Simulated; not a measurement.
# A failed SCF run of MnO

MnO is taken as an experimental structure (space group Fm-3m), 2 atoms in the cell. The computed pressure is over 10 GPa in size, so the cell is far from the computed equilibrium volume. Source: COD entry 1514231; the sample's temperature and pressure aren't taken into account, and it need not be the stable phase.

These are results of DFT, PBE, PAW, plane waves, scalar-relativistic, not measurements.

```yaml
crystal:
  lattice:
    - [0.0, 2.22, 2.22]
    - [2.22, 0.0, 2.22]
    - [2.22, 2.22, 0.0]
  atoms:
    - { symbol: Mn, position: [0.0, 0.0, 0.0] }
    - { symbol: O, position: [0.5, 0.5, 0.5] }
hamiltonian:
  xc: pbe
  pseudopotentials: { kind: paw }
basis:
  ecutwfc: 420
kpoints:
  mp_grid: { grid: [7, 7, 7] }
scf:
  occupations: { method: gaussian, width: 0.1 }
  lower_state_search: "off"
  algorithm: density_mixing
  max_iter: 60
  mixing: { algorithm: anderson, ndim: 1, beta: 0.5, preconditioner: none }
output:
  forces: true
  stress: true
```

The starting density is a sum of atomic densities corrected by a trained network, so it is already close to self-consistency.

A semilocal functional without U tends to delocalise d and f electrons, and can give a metal where the real compound is an insulator. Spin is off, though the compound may be magnetic.

The run was started with:
```sh
dft run input.yaml --threads 2 --pin off --max-ram 5120MiB --backend cpu --events-out ev --progress --plain --runs-dir out
```

Time: 3.4 s on 2 threads of Intel(R) Xeon(R) CPU @ 2.60GHz (Ice Lake), with other jobs on the host, peak memory 0.3 GiB.

```
iteration  Harris–Foulkes energy + 4465 (eV)  density residual (eV)
        1                             0.9648               1.13e-03
        2                             0.9645               8.73e-04
        3                             0.9641               2.62e-03
        4                             0.9627               1.12e-02
        5                             0.9568               5.04e-02
        6                             0.9302               2.10e-01
       12                          -210.3570               5.36e+02
       14                          -215.3708               5.39e+02
       17                          -120.5143               5.35e+02
       22                          -214.6377               5.35e+02
       28                          -214.6362               5.35e+02
       33                          -120.5275               5.35e+02
       39                          -120.5275               5.35e+02
       44                          -214.6360               5.35e+02
       49                          -120.5268               5.35e+02
       55                          -120.5270               5.35e+02
       56                          -214.6334               5.35e+02
       57                          -120.5273               5.35e+02
       58                          -214.6333               5.35e+02
       59                          -120.5278               5.35e+02
       60                          -214.6360               5.35e+02
```

The run ends with: did not converge after 60 iterations: dr2 = 5.35e2 (threshold 1.00e-7), under the density mixer `anderson` [...]

Problem. Diagnose the failure and say what to change.

Solution. The run falls into a cycle of 2 steps and the residual stays around 5e+02 eV: the energy estimate swings by 94 eV, as each step overshoots and the next one undoes it. The setting at fault is “linear mixing, β 0.5, no preconditioner”: with the default settings (MSR1 mixing, preconditioner none) the same cell converges in 6 iterations, with no gap on the k-mesh. Changes that cure it: β lowered to 0.125 (40 iterations); Kerker preconditioner added (11 iterations); mixing history raised to 8 (6 iterations); a switch to direct minimisation allowed after 20 iterations, with a limit of 60 (27 iterations).
